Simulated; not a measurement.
Input:

Input:
```yaml
crystal:
  lattice:
    - [2.8701558843, 0.0, 0.0]
    - [-1.4350779422, 2.4856279087, 0.0]
    - [0.0, 0.0, 38.0]
  periodic: [true, true, false]
  atoms:
    - { symbol: F, position: [0.3333333333, 0.6666666667, 0.4210281712] }
    - { symbol: Ta, position: [0.6666666667, 0.3333333333, 0.4613390664] }
    - { symbol: N, position: [0.0, 0.0, 0.5] }
    - { symbol: Ta, position: [0.3333333333, 0.6666666667, 0.5386609336] }
    - { symbol: F, position: [0.6666666667, 0.3333333333, 0.5789718288] }
kpoints:
  mp_grid: { grid: [24, 24, 1] }
hamiltonian:
  xc: pbe
  pseudopotentials: { kind: paw }
scf:
  occupations: { method: fermi_dirac, width: 0.1 }
phonons:
  method: dfpt
  response_accuracy: low
  eigenvectors: true
  rigid_motions: translations
```

Output (shortened):

```
Pseudopotential: F, paw, valence charge 7
Pseudopotential: Ta, paw, valence charge 13
Pseudopotential: N, paw, valence charge 5
Functional definition: PBE
Crystal: 5 atoms, lattice volume = 271.097 Å³
Basis set: ecut = 420 eV, 5299 PW (Γ), exchange–correlation on 40×40×512 points (8 copies of the dense FFT grid, shifted against one another)
Bands: 28, of which v1, the nominal top of the filled ones, is band 23 counted from 1 (22 counted from 0)
Symmetry: 12 space group operations
k-points: 157 of 576 (irreducible under 2 space group operations, time reversal used)
SCF iter   1: F=—  HF=-21867.219700 eV  |F-HF|=—  |Δ(HF+E_count)|=         —  Δρ=4.34e-3  dr2=5.49e-2  ethr=1.77e-3  ⟨swp⟩=13.4  Hψ=34149  notcnv=0
preconditioner: auto → LDOS
SCF iter   2: F=—  HF=-21867.205241 eV  |F-HF|=—  |Δ(HF+E_count)|=   1.45e-2  Δρ=1.68e-3  dr2=4.47e-3  ethr=1.22e-4  ⟨swp⟩=3.6  Hψ=12403  notcnv=0
SCF iter   3: F=—  HF=-21867.206155 eV  |F-HF|=—  |Δ(HF+E_count)|=   9.13e-4  Δρ=5.05e-4  dr2=5.21e-4  ethr=9.93e-6  ⟨swp⟩=3.4  Hψ=10644  notcnv=0
SCF iter   4: F=—  HF=-21867.206226 eV  |F-HF|=—  |Δ(HF+E_count)|=   7.10e-5  Δρ=2.52e-4  dr2=1.22e-4  ethr=1.16e-6  ⟨swp⟩=3.4  Hψ=10305  notcnv=0
SCF iter   5: F=—  HF=-21867.206213 eV  |F-HF|=—  |Δ(HF+E_count)|=   1.33e-5  Δρ=3.91e-5  dr2=2.68e-6  ethr=2.70e-7  ⟨swp⟩=3.3  Hψ=9496  notcnv=0
SCF iter   6: F=—  HF=-21867.206413 eV  |F-HF|=—  |Δ(HF+E_count)|=   2.01e-4  Δρ=1.49e-5  dr2=5.46e-7  ethr=5.96e-9  ⟨swp⟩=3.7  Hψ=11477  notcnv=0
SCF iter   7: F=—  HF=-21867.206413 eV  |F-HF|=—  |Δ(HF+E_count)|=   1.85e-7  Δρ=4.80e-6  dr2=3.31e-8  ethr=1.21e-9  ⟨swp⟩=3.2  Hψ=9754  notcnv=0
SCF iter   8: F=—  HF=-21867.206414 eV  |F-HF|=—  |Δ(HF+E_count)|=   1.67e-7  Δρ=1.83e-6  dr2=6.43e-9  ethr=7.36e-11  ⟨swp⟩=3.8  Hψ=11088  notcnv=0
SCF iter  11: F=-21867.206414 eV  HF=-21867.206414 eV  |F-HF|=3.64e-11  |Δ(HF+E_count)|=  6.55e-11  Δρ=1.16e-8  dr2=1.94e-13  ethr=1.00e-12  ⟨swp⟩=15.4  Hψ=38379  notcnv=0
SCF 1 converged in 11 iterations: F = -21867.206414 eV  dr2 = 1.94e-13
DFPT response loops at Γ: preconditioner auto → none (partly filled bands, converged f_vac=0.775); β = 0.50; Broyden in place of MSR1
SCF converged after 11 iterations
Free energy (F): -21867.206414 eV
Harris-Foulkes:  -21867.206414 eV  (|F-HF|=3.64e-11)
Internal energy: -21867.130865 eV  (E = F + TS)
E sigma→0 (E₀):  -21867.168639 eV
Entropy (-TS):   -0.075549 eV (-15.110 meV/atom)
Fermi energy:    -4.873437 eV
--- Per-component energies (eV) ---
  E_band       = -1190.919932
  E_kinetic    = 1280.662216
  E_local      = -185248.099020  (includes V_loc(G=0)·N_el)
  E_nonlocal   = 222.058588
  E_hartree    = 91811.121788
  E_xc         = -657.469692
  E_vxc        = -690.379788  (∫ρ·V_xc dr)
  E_paw        = -17321.690951  (= ΣΔE_a)
  E_vpaw       = -377.409808  (= ΣTr[D̂ρ^β])
  E_aug_tail   = 0.004312  (compensation charges beyond the density's cutoff)
  E_ewald      = 88046.281893
  E_smearing   = -0.075549  (= −TS)
  E_closure    =  0.000000  (closes the sum)
  Σ components = -21867.206414   (vs F -21867.206414, Δ=0.00e0)
  [band-id]    e_kinetic+e_local+e_nonlocal+2·e_hartree+e_vxc+e_vpaw+e_augmentation_tail = -1190.919922   (vs E_band -1190.919932, Δ=9.96e-6)
--- Band table (eV; the first three rows and the last of 157) ---
  k-point 0: bands = ["-73.8787", "-73.8691", "-40.8596", "-40.6109", "-39.8148", "-39.8148", "-39.8066", "-39.8066", "-30.6752", "-30.6499", "-21.8238", "-14.3479", "-12.9433", "-11.4658", "-11.4658", "-11.3667", "-11.3667", "-11.1211", "-8.7800", "-8.7800", …
  k-point 1: bands = ["-73.8770", "-73.8675", "-40.8541", "-40.6075", "-39.8375", "-39.8291", "-39.8201", "-39.8108", "-30.6688", "-30.6446", "-21.8050", "-14.2959", "-12.9364", "-11.4940", "-11.4795", "-11.4667", "-11.3711", "-11.0582", "-8.8960", "-8.7911", …
  k-point 2: bands = ["-73.8719", "-73.8626", "-40.8380", "-40.5976", "-39.9035", "-39.8943", "-39.8354", "-39.8235", "-30.6507", "-30.6294", "-21.7499", "-14.1454", "-12.9179", "-11.7028", "-11.5674", "-11.4709", "-11.3847", "-10.9905", "-9.1937", "-8.8234", …
  k-point 156: bands = ["-73.7753", "-73.7721", "-40.8205", "-40.7963", "-40.4959", "-40.4253", "-40.3449", "-40.3101", "-30.3759", "-30.3732", "-20.6738", "-13.2621", "-13.0159", "-12.5882", "-12.4449", "-12.2804", "-12.2468", "-11.6338", "-11.1188", …
--- Phonons (Γ-DFPT): 6 representative perturbations + reference, on 157 of 576 k-points (Σ response iterations 29) ---
  ASR residual: 5.176e-4 → 0.000e0 eV/Å²; symmetrization residual: 3.100e-4 eV/Å²
  ASR residual per site (eV/Å²): 2.02e-4 5.18e-4 1.44e-4 5.18e-4 2.02e-4
  Γ frequencies (cm⁻¹): 0.00 0.00 0.00 84.12 84.12 144.52 194.62 194.62 209.79 209.79 391.00 391.00 464.41 467.00 591.19
  non-analytic LO–TO correction: not included (Born effective charges unavailable; polar crystals: no LO–TO splitting at Γ)
```

Cost: very roughly 17 core-minutes on shared cores.

Space group P-3m1 (M2XT2 MXene (fcc sites)-type). The layer was typed in or built on a layer type; whether it exists free-standing was not checked. The PBE relaxation kept the symmetry of its start; whether a distortion lowers the energy is not shown. The run is not spin-polarised. With an odd number of electrons in the cell and no spin polarisation, the count alone makes it a metal. As this level gives no gap, phonon frequencies hold no LO–TO term and depend on the k-mesh and smearing (Fermi–Dirac, 0.1 eV here). Spin–orbit coupling is left out wherever it is not named.

Potentials: the later of the program's two PAW sets.

The program is a plane-wave DFT code.
